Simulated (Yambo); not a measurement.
# OH₂: lowest vertical excitons

```
OH2
1.0
   -2.32470     2.32470     3.37529
    2.32470    -2.32470     3.37529
    2.32470     2.32470    -3.37529
H O
8 4
Direct
  0.67952   0.84819   0.16867
  0.59819   0.92952   0.66867
  0.67952   0.51085   0.83133
  0.26085   0.92952   0.33133
  0.07048   0.73915   0.66867
  0.15181   0.32048   0.83133
  0.07048   0.40181   0.33133
  0.48915   0.32048   0.16867
  0.76696   0.76696   0.00000
  0.51696   0.01696   0.50000
  0.98304   0.48304   0.50000
  0.23304   0.23304   0.00000
```

The geometry is that of Materials Project entry mp-697085, symmetrised and not relaxed again.

BSE in Yambo on LDA (Quantum ESPRESSO, PseudoDojo norm-conserving, 84 Ry, no spin-orbit coupling) bands: 8×8×8 mesh, 8 valence and 2 conduction bands, static screening with 43 bands and a 3 Ry block, scissor 3.32 eV, Tamm-Dancoff; field along x.

```json
[
 {"state": "1", "energy (eV)": "8.01", "states within 2 meV": "2", "relative strength": "1.00", "class": "strong", "main transitions": "several band pairs"},
 {"state": "2", "energy (eV)": "8.56", "states within 2 meV": "2", "relative strength": "0.11", "class": "strong", "main transitions": "several band pairs"},
 {"state": "3", "energy (eV)": "8.58", "states within 2 meV": "2", "relative strength": "< 0.01", "class": "dark", "main transitions": "several band pairs"},
 {"state": "4", "energy (eV)": "8.68", "states within 2 meV": "1", "relative strength": "< 0.01", "class": "dark", "main transitions": "VB → CB (99 %)"},
 {"state": "5", "energy (eV)": "8.71", "states within 2 meV": "1", "relative strength": "< 0.01", "class": "dark", "main transitions": "several band pairs"},
 {"state": "6", "energy (eV)": "8.72", "states within 2 meV": "1", "relative strength": "< 0.01", "class": "dark", "main transitions": "VB → CB (90 %)"},
 {"state": "7", "energy (eV)": "8.79", "states within 2 meV": "1", "relative strength": "< 0.01", "class": "dark", "main transitions": "several band pairs"},
 {"state": "8", "energy (eV)": "8.79", "states within 2 meV": "2", "relative strength": "< 0.01", "class": "dark", "main transitions": "several band pairs"}
]
```

These are vertical excitations (zero momentum); the indirect quasiparticle gap, about 8.62 eV, is smaller than the direct one (8.92 eV on the GW mesh). The direct quasiparticle gap on this mesh is 8.92 eV; counted from there, state 1 is bound by 0.91 eV. Convergence with the mesh was not shown.

Spin singlets only. Strengths are relative to the strongest of the lowest states of this run; strong means a line over 3 % of the spectrum's maximum, dark under 0.03 %. Absolute energies carry the error of the G0W0 scissor, whose convergence isn't established; the long-wavelength screening was taken along (1,1,1) although the crystal is anisotropic.

The distance between layers or molecules is the database entry's, not relaxed here. Functionals without dispersion can leave it too large, which widens gaps and weakens the response across layers: the numbers belong to this cell.
